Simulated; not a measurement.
Input:

Input:
```yaml
crystal:
  lattice:
    - [5.5646019355, 0.0, 0.0]
    - [0.0, 5.5646019355, 0.0]
    - [0.0, 0.0, 26.0]
  periodic: [true, true, false]
  atoms:
    - { symbol: Zr, position: [0.1840781053, 0.6840781053, 0.5] }
    - { symbol: Zr, position: [0.8159218947, 0.3159218947, 0.5] }
    - { symbol: Zr, position: [0.3159218947, 0.1840781053, 0.5] }
    - { symbol: Zr, position: [0.6840781053, 0.8159218947, 0.5] }
kpoints:
  mp_grid: { grid: [12, 12, 1] }
basis: { xc_grid: 2 }
hamiltonian:
  xc: pbe
  pseudopotentials: { kind: paw }
scf:
  occupations: { method: gaussian, width: 0.1 }
relax:
  f_tol: 0.002
  max_steps: 80
  cell: { stress_2d_tol: 0.01 }
output:
  eigenvalues: true
```

Output (shortened):

```
Pseudopotential: Zr, paw, valence charge 12
Functional definition: PBE
Crystal: 4 atoms, lattice volume = 805.085 Å³
Basis set: ecut = 420 eV, 15771 PW (Γ), exchange–correlation on 80×80×360 points (8 copies of the dense FFT grid, shifted against one another)
Bands: 29, of which v1, the nominal top of the filled ones, is band 24 counted from 1 (23 counted from 0)
Symmetry: 16 space group operations
Space group: P4/mbm (ITA 127), of the structure as read, at distance tolerance 9.3e-5 Å
k-points: 28 of 144
SCF iter   1: F=—  HF=-16727.259011 eV  |F-HF|=—  |Δ(HF+E_count)|=         —  Δρ=2.92e-3  dr2=3.35e-2  ethr=1.77e-3  ⟨swp⟩=11.6  Hψ=5156  notcnv=0
preconditioner: auto → LDOS
SCF iter   2: F=—  HF=-16727.273209 eV  |F-HF|=—  |Δ(HF+E_count)|=   1.42e-2  Δρ=8.00e-4  dr2=9.65e-3  ethr=6.97e-5  ⟨swp⟩=4.1  Hψ=2225  notcnv=0
SCF iter   3: F=—  HF=-16727.273053 eV  |F-HF|=—  |Δ(HF+E_count)|=   1.56e-4  Δρ=3.84e-4  dr2=1.15e-3  ethr=2.01e-5  ⟨swp⟩=3.6  Hψ=1829  notcnv=0
SCF iter   4: F=—  HF=-16727.273219 eV  |F-HF|=—  |Δ(HF+E_count)|=   1.66e-4  Δρ=1.33e-4  dr2=2.46e-4  ethr=2.39e-6  ⟨swp⟩=3.6  Hψ=1951  notcnv=0
SCF iter   5: F=—  HF=-16727.273281 eV  |F-HF|=—  |Δ(HF+E_count)|=   6.20e-5  Δρ=6.13e-5  dr2=4.68e-5  ethr=5.12e-7  ⟨swp⟩=3.6  Hψ=1654  notcnv=0
SCF iter   6: F=—  HF=-16727.273166 eV  |F-HF|=—  |Δ(HF+E_count)|=   1.14e-4  Δρ=1.20e-5  dr2=2.60e-6  ethr=9.75e-8  ⟨swp⟩=3.1  Hψ=1698  notcnv=0
SCF iter   7: F=—  HF=-16727.273168 eV  |F-HF|=—  |Δ(HF+E_count)|=   1.36e-6  Δρ=2.78e-6  dr2=1.06e-7  ethr=5.41e-9  ⟨swp⟩=4.3  Hψ=2076  notcnv=0
SCF iter   8: F=-16727.273168 eV  HF=-16727.273168 eV  |F-HF|=7.63e-8  |Δ(HF+E_count)|=   2.61e-7  Δρ=7.46e-7  dr2=3.99e-9  ethr=2.08e-10  ⟨swp⟩=13.1  Hψ=4638  notcnv=0
SCF 1 converged in 8 iterations: F = -16727.273168 eV  dr2 = 3.99e-9
relax step   1: F+E_penalty+E_count = -16727.27316816 eV  Δ(F+E_penalty+E_count) = +0.000e0 eV  max|allowed force component| = 3.934e-2 eV/Å  Δτ_max = 0.0000 Å  P = +0.026 N/m  Ω = 805.085 Å³  fix = [c, alpha, beta]  reactions: c +0.000 N/m  (8 SCF iters, dr2 …
Crystal: 4 atoms, lattice volume = 805.924 Å³
Basis set: ecut = 420 eV, 15779 PW (Γ), exchange–correlation on 80×80×360 points (8 copies of the dense FFT grid, shifted against one another)
iter 1 solved again at ethr=4.73e-6 eV; its pass at ethr=3.10e-3 eV (dr2=2.27e-3 eV) is discarded
SCF iter   1: F=—  HF=-16727.275669 eV  |F-HF|=—  |Δ(HF+E_count)|=         —  Δρ=5.36e-4  dr2=2.30e-3  ethr=4.73e-6  ⟨swp⟩=3.5  Hψ=5337  notcnv=0
preconditioner: auto → LDOS
SCF iter   2: F=—  HF=-16727.275156 eV  |F-HF|=—  |Δ(HF+E_count)|=   5.13e-4  Δρ=2.84e-4  dr2=4.93e-4  ethr=4.73e-6  ⟨swp⟩=2.9  Hψ=1542  notcnv=0
SCF iter   3: F=—  HF=-16727.275015 eV  |F-HF|=—  |Δ(HF+E_count)|=   1.40e-4  Δρ=7.23e-5  dr2=3.55e-5  ethr=1.03e-6  ⟨swp⟩=3.4  Hψ=1918  notcnv=0
SCF iter   4: F=—  HF=-16727.274961 eV  |F-HF|=—  |Δ(HF+E_count)|=   5.45e-5  Δρ=2.56e-5  dr2=5.57e-6  ethr=7.39e-8  ⟨swp⟩=2.9  Hψ=1649  notcnv=0
SCF iter   5: F=—  HF=-16727.274973 eV  |F-HF|=—  |Δ(HF+E_count)|=   1.22e-5  Δρ=7.14e-6  dr2=3.50e-7  ethr=1.16e-8  ⟨swp⟩=3.8  Hψ=1866  notcnv=0
SCF iter   6: F=-16727.274976 eV  HF=-16727.274976 eV  |F-HF|=2.01e-7  |Δ(HF+E_count)|=   3.06e-6  Δρ=1.52e-6  dr2=2.34e-8  ethr=2.02e-10  ⟨swp⟩=13.8  Hψ=4918  notcnv=0
SCF 2 converged in 6 iterations: F = -16727.274976 eV  dr2 = 2.34e-8
relax step   2: F+E_penalty+E_count = -16727.27497625 eV  Δ(F+E_penalty+E_count) = -1.808e-3 eV  max|allowed force component| = 2.562e-3 eV/Å  Δτ_max = 0.0147 Å  P = +0.063 N/m  Ω = 805.924 Å³  energy of the carried Pulay correction = -1.272e-5 eV  fix = [c, …
Crystal: 4 atoms, lattice volume = 807.543 Å³
Basis set: ecut = 420 eV, 15859 PW (Γ), exchange–correlation on 80×80×360 points (8 copies of the dense FFT grid, shifted against one another)
iter 1 solved again at ethr=4.74e-7 eV; its pass at ethr=3.10e-3 eV (dr2=2.27e-4 eV) is discarded
SCF iter   1: F=—  HF=-16727.275280 eV  |F-HF|=—  |Δ(HF+E_count)|=         —  Δρ=1.13e-4  dr2=2.24e-4  ethr=4.74e-7  ⟨swp⟩=3.2  Hψ=5664  notcnv=0
preconditioner: auto → LDOS
SCF iter   2: F=—  HF=-16727.275225 eV  |F-HF|=—  |Δ(HF+E_count)|=   5.47e-5  Δρ=6.12e-5  dr2=2.62e-5  ethr=4.67e-7  ⟨swp⟩=2.5  Hψ=1427  notcnv=0
SCF iter   3: F=—  HF=-16727.275242 eV  |F-HF|=—  |Δ(HF+E_count)|=   1.70e-5  Δρ=1.76e-5  dr2=6.33e-6  ethr=5.45e-8  ⟨swp⟩=3.2  Hψ=1937  notcnv=0
SCF iter   4: F=—  HF=-16727.275112 eV  |F-HF|=—  |Δ(HF+E_count)|=   1.31e-4  Δρ=6.56e-6  dr2=1.14e-6  ethr=1.32e-8  ⟨swp⟩=3.4  Hψ=1631  notcnv=0
SCF iter   5: F=—  HF=-16727.275112 eV  |F-HF|=—  |Δ(HF+E_count)|=   1.23e-7  Δρ=2.24e-6  dr2=9.47e-8  ethr=2.37e-9  ⟨swp⟩=3.2  Hψ=1352  notcnv=0
iter 6 did not close the SCF: its close was put off until two iterations running show no level that it waits for move by more than its bar …
SCF iter   6: F=-16727.275112 eV  HF=-16727.275112 eV  |F-HF|=3.49e-8  |Δ(HF+E_count)|=   9.06e-8  Δρ=6.52e-7  dr2=5.62e-9  ethr=2.06e-11  ⟨swp⟩=10.0  Hψ=5472  notcnv=0
iter 7 did not close the SCF: its close was put off until two iterations running show no level that it waits for move by more than its bar …
SCF iter   7: F=-16727.275112 eV  HF=-16727.275112 eV  |F-HF|=3.21e-9  |Δ(HF+E_count)|=   3.32e-8  Δρ=2.66e-7  dr2=5.16e-10  ethr=1.17e-11  ⟨swp⟩=3.8  Hψ=3364  notcnv=0
SCF iter   8: F=-16727.275112 eV  HF=-16727.275112 eV  |F-HF|=9.50e-10  |Δ(HF+E_count)|=   2.42e-9  Δρ=5.28e-8  dr2=1.57e-11  ethr=1.07e-12  ⟨swp⟩=3.0  Hψ=3215  notcnv=0
SCF 3 converged in 8 iterations: F = -16727.275112 eV  dr2 = 1.57e-11
relax step   3: F+E_penalty+E_count = -16727.27511182 eV  Δ(F+E_penalty+E_count) = -1.356e-4 eV  max|allowed force component| = 1.853e-4 eV/Å  Δτ_max = 0.0023 Å  P = +0.010 N/m  Ω = 807.543 Å³  energy of the carried Pulay correction = -3.720e-5 eV  fix = [c, …
Crystal: 4 atoms, lattice volume = 807.847 Å³
iter 1 solved again at ethr=1.41e-8 eV; its pass at ethr=3.10e-3 eV (dr2=6.78e-6 eV) is discarded
SCF iter   1: F=—  HF=-16727.275228 eV  |F-HF|=—  |Δ(HF+E_count)|=         —  Δρ=1.83e-5  dr2=6.66e-6  ethr=1.41e-8  ⟨swp⟩=3.3  Hψ=5699  notcnv=0
preconditioner: auto → LDOS
SCF iter   2: F=—  HF=-16727.275249 eV  |F-HF|=—  |Δ(HF+E_count)|=   2.02e-5  Δρ=9.84e-6  dr2=6.83e-7  ethr=1.39e-8  ⟨swp⟩=3.0  Hψ=1563  notcnv=0
SCF iter   3: F=—  HF=-16727.275111 eV  |F-HF|=—  |Δ(HF+E_count)|=   1.37e-4  Δρ=2.97e-6  dr2=1.93e-7  ethr=1.42e-9  ⟨swp⟩=3.1  Hψ=1817  notcnv=0
SCF iter   4: F=—  HF=-16727.275111 eV  |F-HF|=—  |Δ(HF+E_count)|=   2.73e-9  Δρ=1.11e-6  dr2=3.70e-8  ethr=4.01e-10  ⟨swp⟩=3.1  Hψ=1555  notcnv=0
SCF iter   5: F=—  HF=-16727.275111 eV  |F-HF|=—  |Δ(HF+E_count)|=   1.37e-8  Δρ=4.22e-7  dr2=3.44e-9  ethr=7.71e-11  ⟨swp⟩=3.5  Hψ=1448  notcnv=0
SCF iter   6: F=-16727.275111 eV  HF=-16727.275111 eV  |F-HF|=3.60e-9  |Δ(HF+E_count)|=   5.03e-9  Δρ=1.09e-7  dr2=1.69e-10  ethr=1.00e-12  ⟨swp⟩=8.8  Hψ=5414  notcnv=0
SCF 4 converged in 6 iterations: F = -16727.275111 eV  dr2 = 1.69e-10
relax step   4: F+E_penalty+E_count = -16727.27511121 eV  Δ(F+E_penalty+E_count) = +6.098e-7 eV  max|allowed force component| = 1.258e-6 eV/Å  Δτ_max = 0.0003 Å  P = +0.000 N/m  Ω = 807.847 Å³  energy of the carried Pulay correction = -4.179e-5 eV  fix = [c, …
Crystal: 4 atoms, lattice volume = 807.847 Å³
iter 1 solved again at ethr=3.34e-7 eV; its pass at ethr=3.10e-3 eV (dr2=1.60e-4 eV) is discarded
SCF iter   1: F=—  HF=-16727.275233 eV  |F-HF|=—  |Δ(HF+E_count)|=         —  Δρ=2.69e-6  dr2=5.99e-9  ethr=3.34e-7  ⟨swp⟩=7.8  Hψ=8819  notcnv=0
preconditioner: auto → LDOS
SCF iter   2: F=—  HF=-16727.275149 eV  |F-HF|=—  |Δ(HF+E_count)|=   8.41e-5  Δρ=7.98e-7  dr2=4.68e-9  ethr=1.25e-11  ⟨swp⟩=7.5  Hψ=3688  notcnv=0
SCF iter   3: F=—  HF=-16727.275148 eV  |F-HF|=—  |Δ(HF+E_count)|=   9.18e-7  Δρ=2.95e-7  dr2=4.29e-10  ethr=9.76e-12  ⟨swp⟩=4.0  Hψ=1742  notcnv=0
SCF iter   4: F=—  HF=-16727.275149 eV  |F-HF|=—  |Δ(HF+E_count)|=   8.66e-7  Δρ=6.73e-8  dr2=5.31e-11  ethr=1.00e-12  ⟨swp⟩=4.6  Hψ=1836  notcnv=0
SCF iter   5: F=—  HF=-16727.275149 eV  |F-HF|=—  |Δ(HF+E_count)|=   5.28e-8  Δρ=1.80e-8  dr2=4.94e-12  ethr=1.00e-12  ⟨swp⟩=2.1  Hψ=911  notcnv=0
SCF iter   6: F=-16727.275149 eV  HF=-16727.275149 eV  |F-HF|=1.81e-9  |Δ(HF+E_count)|=  7.64e-10  Δρ=9.80e-9  dr2=9.76e-13  ethr=1.00e-12  ⟨swp⟩=14.5  Hψ=5643  notcnv=0
SCF 5 converged in 6 iterations: F = -16727.275149 eV  dr2 = 9.76e-13
relax step   5: F+E_penalty+E_count = -16727.27514914 eV  Δ(F+E_penalty+E_count) = -3.792e-5 eV  max|allowed force component| = 1.896e-6 eV/Å  Δτ_max = 0.0000 Å  P = +0.000 N/m  Ω = 807.847 Å³  fix = [c, alpha, beta]  reactions: c +0.000 N/m  stress off …
basis re-selected at this cell: Δ(F+E_penalty+E_count) = -3.792e-5 eV, ΔP = +0.000 N/m vs the last step
the relaxation is at rest under the 16 symmetry operations that the run kept from its start: a minimum is not shown …
SCF converged after 6 iterations
Stability not checked: this state was not tested for a lower state beside it, because too few of the mixer's solves of this state at the end of the SCF gave a …
Free energy (F): -16727.275149 eV
Harris-Foulkes:  -16727.275149 eV  (|F-HF|=1.81e-9)
Internal energy: -16727.212829 eV  (E = F + TS)
E sigma→0 (E₀):  -16727.243989 eV
Entropy (-TS):   -0.062320 eV (-15.580 meV/atom)
Fermi energy:    -4.140911 eV
--- Per-component energies (eV) ---
  E_band       = -1246.963329
  E_kinetic    = 1330.315790
  E_local      = -42024.035203  (includes V_loc(G=0)·N_el)
  E_nonlocal   = 329.692296
  E_hartree    = 20098.570722
  E_xc         = -640.296261
  E_vxc        = -755.272840  (∫ρ·V_xc dr)
  E_paw        = -11818.633817  (= ΣΔE_a)
  E_vpaw       = -324.804915  (= ΣTr[D̂ρ^β])
  E_aug_tail   = 0.000102  (compensation charges beyond the density's cutoff)
  E_ewald      = 15997.173542
  E_smearing   = -0.062320  (= −TS)
  E_closure    = 0.000000  (closes the sum)
  Σ components = -16727.275149   (vs F -16727.275149, Δ=0.00e0)
  [band-id]    e_kinetic+e_local+e_nonlocal+2·e_hartree+e_vxc+e_vpaw+e_augmentation_tail = -1246.963326   (vs E_band -1246.963329, Δ=3.37e-6)
--- Forces (eV/Å), atoms counted from 1 ---
  atom   1  Zr    -0.00000190    -0.00000190     0.00000000
  atom   2  Zr     0.00000190     0.00000190     0.00000000
  atom   3  Zr     0.00000190    -0.00000190     0.00000000
  atom   4  Zr    -0.00000190     0.00000190     0.00000000
  max |Σ_I F_I| component: 2.78e-17 eV/Å
--- 2D stress c σ (N/m, compression-positive) ---
        0.000195       0.000000       0.000000
        0.000000       0.000195       0.000000
        0.000000       0.000000       0.000000
  P = ½ c Tr σ = 0.0002 N/m
--- Band table (eV; the first three rows and the last of 28) ---
  k-point 0: bands = ["-52.9608", "-52.7289", "-52.7289", "-52.6620", "-31.7121", "-31.4046", "-31.2556", "-31.2556", "-31.1118", "-30.8839", "-30.8839", "-30.8198", "-30.5563", "-30.2439", "-30.1024", "-30.1024", "-7.8737", "-5.6100", "-5.5348", "-5.2826", …
  k-point 1: bands = ["-52.9574", "-52.7346", "-52.7273", "-52.6615", "-31.7075", "-31.4015", "-31.2711", "-31.2218", "-31.1084", "-30.8894", "-30.8823", "-30.8193", "-30.5493", "-30.2609", "-30.1185", "-30.1063", "-7.8162", "-5.8261", "-5.5142", "-5.3203", …
  k-point 2: bands = ["-52.9474", "-52.7500", "-52.7225", "-52.6612", "-31.6954", "-31.3752", "-31.3134", "-31.1379", "-31.0986", "-30.9045", "-30.8778", "-30.8190", "-30.5393", "-30.3020", "-30.1663", "-30.1180", "-7.6483", "-6.0442", "-5.4559", "-5.4264", …
  k-point 27: bands = ["-52.8115", "-52.8115", "-52.7315", "-52.7315", "-31.1465", "-31.1465", "-31.1199", "-31.1199", "-30.9639", "-30.9639", "-30.8883", "-30.8883", "-30.8064", "-30.8064", "-30.2991", "-30.2991", "-5.9632", "-5.9632", "-5.5340", "-5.5340", …
--- Relaxed structure (4 steps of the walk, 4 accepted, 1 SCFs on fresh bases) ---
  F+E_penalty+E_count = -16727.27514914 eV   max|allowed force component| = 1.896e-6 eV/Å   (the final SCF, on the basis selected at the relaxed cell)
  cell:  # Å, volume = 807.8466 Å³
    - [5.574138670270485, 0.0, 0.0]
    - [0.0, 5.574138670270485, 0.0]
    - [0.0, 0.0, 26.0]
  atoms:
    - { symbol: Zr, position: [0.18187075350365434, 0.6818707535036543, 0.5] }
    - { symbol: Zr, position: [0.8181292464963453, 0.31812924649634555, 0.5] }
    - { symbol: Zr, position: [0.31812924649634555, 0.18187075350365434, 0.5] }
    - { symbol: Zr, position: [0.6818707535036543, 0.8181292464963453, 0.5] }
```

Cost: roughly 7 core-minutes on shared cores.

The layer was typed in or built on a layer type; whether it exists free-standing was not checked. It is flat by the symmetry kept. The PBE relaxation kept the symmetry of its start; its stability against distortions is not shown here. The run is not spin-polarised. Scalar-relativistic: spin–orbit coupling is off unless named, which matters more the heavier the elements.

Potentials: the later of the program's two PAW sets.

The program is a plane-wave DFT code.
